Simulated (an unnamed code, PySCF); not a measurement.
## HF3Si (SMILES F[SiH](F)F): properties at several levels of theory

| quantity | value | level | conditions |
|---|---|---|---|
| dipole moment | 1.61 D | M06-2X/def2-TZVPD, PySCF | [1] |
| highest occupied level | -12.94 eV | M06-2X/def2-TZVPD, PySCF | [1] |
| mean static polarisability | 24.0 bohr³ | M06-2X/def2-TZVPD, PySCF | [1] |
| orbital gap | 13.26 eV | M06-2X/def2-TZVPD, PySCF | [1] |
| atomisation energy De | 514.5 kcal/mol | CCSD(T)/CBS(cc-pV(Q+d)Z,cc-pV(5+d)Z), the unnamed code | [2] |
| vertical ionisation energy (to the doublet) | 14.68 eV | CCSD(T)/CBS(aug-cc-pV(T+d)Z,aug-cc-pV(Q+d)Z), the unnamed code | [2] |

[1] gas phase, geometry B3LYP-D3(BJ)/def2-SVP. [2] geometry B3LYP-D3(BJ)/def2-TZVP (unnamed code). Frozen core, no spin-orbit coupling.

Read each number with its level of theory.
